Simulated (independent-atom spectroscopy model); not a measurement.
## X-ray fluorescence of SrSbPt

Material: SrSbPt, density 8.228 g/cm³ (from a DFT-relaxed cell). Calculated with the Sherman equation for a thick sample under monochromatic light: primary fluorescence only, ideal detector. Only a fixed set of main lines is modelled (Kα, Kβ; from Sc Lℓ, Lη, Lα, Lβ1-4,6,15, Lγ1-3; from Gd Mα and Mβ, which are rough), and Siegbahn partners within 80 eV are merged at their weighted mean. Lines under 1 keV or 0.3 % are left out.

Conditions: 15 keV photons, incidence 45°, take-off 45° from the surface.

```
energy (keV)  assignment  relative intensity  depth (μm)
       2.050    Pt Mα1,2                 2.0        0.47
       2.127       Pt Mβ                 1.0        0.49
       3.604    Sb Lα1,2                 1.1        0.78
       3.844      Sb Lβ1                0.67        0.90
       3.915    Sb Lβ3,4                0.45        0.93
       8.266       Pt Lℓ                 4.5         3.1
       9.362      Pt Lα2                11.2         3.8
       9.443      Pt Lα1               100.0         3.8
       9.975       Pt Lη                 1.8         4.1
      10.840      Pt Lβ6                 1.6         4.6
      10.854      Pt Lβ4                 6.3         4.6
      11.071      Pt Lβ1                78.4         4.7
      11.235      Pt Lβ3                 7.8         4.8
      11.248   Pt Lβ2,15                26.0         4.8
      12.942      Pt Lγ1                14.3         4.4
      13.273      Pt Lγ2                 1.6         4.6
      13.361      Pt Lγ3                 1.8         4.1
```

The depth is the 1/e sampling depth of each line in this geometry.

No peak is listed for Sr: its lines are not excited, lie outside the range or fall under the cut.
